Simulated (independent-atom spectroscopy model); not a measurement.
Model calculation of the angle-resolved photoelectron peak ratio of a uniform film on a substrate, with effective attenuation lengths from TPP-2M inelastic mean free paths (nominal band gaps) corrected for elastic scattering by the single-scattering albedo, Dirac-Hartree-Slater cross sections, magic-angle geometry in the dipole approximation. Angles are from the surface normal. Film Rh (12.01 g/cm³) on SiC (3.21 g/cm³), photon energy 5414.7 eV, peaks Rh 2p3/2 (film) and Si 1s (substrate).

Attenuation lengths: 2.28 nm for the film peak in the film, 3.23 nm for the substrate peak in the film and 5.94 nm in the substrate.

Question: The model is R = R∞·[1 − exp(−d/(L_f cos θ))]/exp(−d/(L_s cos θ)), with L_f and L_s the lengths of the film and substrate peaks in the film, and R∞ = 2.431 the ratio of the two bulk signals. How thick is the film?

| emission angle (°) | film/substrate ratio |
| --- | --- |
| 0 | 0.812 |
| 10 | 0.825 |
| 20 | 0.868 |
| 30 | 0.948 |
| 40 | 1.08 |
| 45 | 1.18 |
| 50 | 1.32 |
| 55 | 1.50 |

Answer: d = 0.71 nm. At normal emission 1 − exp(−d/L_f) = 0.268 and exp(−d/L_s) = 0.803, which gives R ≈ 0.812.
